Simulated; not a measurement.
Computed properties of MgO

MgO:
```
CELL_PARAMETERS angstrom
      5.51039     0.00000     0.00000
      0.00000     5.51039     0.00000
      0.00000     0.00000     3.27622
ATOMIC_POSITIONS crystal
  Mg 0.32052 0.67948 0.00000
  Mg 0.67948 0.32052 0.00000
  Mg 0.82052 0.82052 0.50000
  Mg 0.17948 0.17948 0.50000
  O  0.31659 0.31659 0.00000
  O  0.68341 0.68341 0.00000
  O  0.18341 0.81659 0.50000
  O  0.81659 0.18341 0.50000
```

Space group P4_2/mnm (No. 136); conventional cell a = 5.510 Å, b = 5.510 Å, c = 3.276 Å, α = 90.00°, β = 90.00°, γ = 90.00°.

Method: PBEsol in a plane-wave PAW code. Geometry: relaxed at this level of theory. Other levels are named where they apply.

Cell and energy:

```
Item                                                           Value
-----------------------------------------------------  -------------
Volume per atom                                             12.44 Å³
Density                                                   2.69 g/cm³
Formation energy from the elements (no fitted shifts)  -2.59 eV/atom
```

Electronic structure:

```
Item                                                                                             Result
--------------------------------------------------------------  ---------------------------------------
Band gap                                                          3.36 eV (smallest direct gap 3.37 eV)
Valence-band maximum                                            on the M–Γ line, 83 % of the way from M
Conduction-band minimum                                                                            at Γ
Electron effective mass                                          0.34, 0.34, 0.36 mₑ (principal values)
Weight of the conduction-edge state by species (Voronoi cells)                          Mg 51 %, O 49 %
Weight of the valence-edge state by species (Voronoi cells)                              O 93 %, Mg 7 %
HSE06 gap on the PBEsol cell                                                                    5.07 eV
```

Mechanics:

```
Property                                                                                                     Value
--------------------------------------------  --------------------------------------------------------------------
Bulk modulus (Birch–Murnaghan fit)                                                                       1040 kbar
Pressure derivative B′                                                                                         1.7
Elastic constants (relaxed ions, GPa)         C11 = 122, C12 = 96.1, C13 = 96.0, C33 = 205, C44 = 44.5, C66 = 67.2
Mechanical stability                                                        stable (all eigenvalues of C positive)
Hill bulk and shear moduli                                                                        111 and 36.4 GPa
Young's modulus                                                                                           98.5 GPa
Poisson's ratio                                                                                               0.35
Debye temperature from the elastic constants                                                                 532 K
```

Dielectric response:

```
Item                                                                         Result
--------------------------------------------------------  -------------------------
Electronic dielectric constant ε∞ (DFPT)                  3.01 (xx = yy), 2.96 (zz)
Static dielectric constant ε0 (ions relaxed, cell fixed)  6.13 (xx = yy), 5.07 (zz)
Born charges (a third of the trace)                             Mg +1.80, O -1.80 e
```

Phonons:

```
Item                                                                       Value
--------------------------------------------------  ----------------------------
Highest zone-centre frequency (without LO–TO term)                      74.7 meV
Zone-centre stability                                     no imaginary mode at Γ
Dynamical stability on the path                     stable (no imaginary branch)
Zero-point energy                                                  73.4 meV/atom
Vibrational entropy at 300 K                             15.5 J/(K·mol of atoms)
```

The start of the workflow was typed in or built on a structure type; neither database checked (COD, Materials Project) lists it. It is not the phase usual at ambient conditions (space group No. 225). Symmetry was held in the PBEsol relaxation. The references are the lowest solids computed at this level, not always the standard phases (solids in place of the gases).

Potentials: the later of the program's two PAW sets.
